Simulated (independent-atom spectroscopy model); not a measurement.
# X-ray reflectivity of C / Nb₂O₅ / WSe₂ / Si

Model calculation of the specular X-ray reflectivity by Parratt recursion with Névot-Croce roughness and Henke factors; no beam divergence or background; θ is the grazing angle of incidence, not 2θ. Photon energy 6930.3 eV; layers from the top.

```csv
layer,density (g/cm³),thickness (nm),roughness of its top (nm)
C,2.17,10.6,0.44
Nb₂O₅,4.35,11,0.61
WSe₂,8.46,23,0.82
Si,2.33,substrate,0.85
```

(θ (°), log₁₀ R): (0.080, 0.00), (0.110, 0.00), (0.140, 0.00), (0.170, 0.00), (0.200, -0.01), (0.230, -0.01), (0.260, -0.02), (0.290, -0.04), (0.320, -0.11), (0.350, -0.25), (0.380, -0.35), (0.410, -0.41), (0.440, -0.77), (0.470, -1.37), (0.500, -1.96), (0.530, -1.20), (0.560, -1.11), (0.590, -1.62), (0.620, -2.36), (0.650, -2.00), (0.680, -2.24), (0.710, -2.39), (0.740, -2.34), (0.770, -2.88), (0.800, -4.04), (0.830, -2.95), (0.860, -3.15), (0.890, -3.00), (0.920, -2.57), (0.950, -2.61), (0.980, -3.10), (1.010, -3.12), (1.040, -2.78), (1.070, -2.90), (1.100, -3.58), (1.130, -4.17), (1.160, -3.68), (1.190, -4.15), (1.220, -4.76), (1.250, -3.78), (1.280, -3.81), (1.310, -4.35), (1.340, -4.00), (1.370, -3.77), (1.400, -4.04), (1.430, -4.17), (1.460, -3.73), (1.490, -3.64), (1.520, -3.98), (1.550, -5.06), (1.580, -4.75), (1.610, -4.55), (1.640, -5.26), (1.670, -5.20), (1.700, -4.59), (1.730, -4.74), (1.760, -5.82), (1.790, -5.24), (1.820, -4.89), (1.850, -5.10)

The reflectivity stays below one half from 0.38° on. Away from its ends the grid shows 13 minima deeper than 0.02 in log₁₀ R, and log₁₀ R is -5.1 at 1.85°. Above the critical angle this step would barely resolve the fastest fringes.
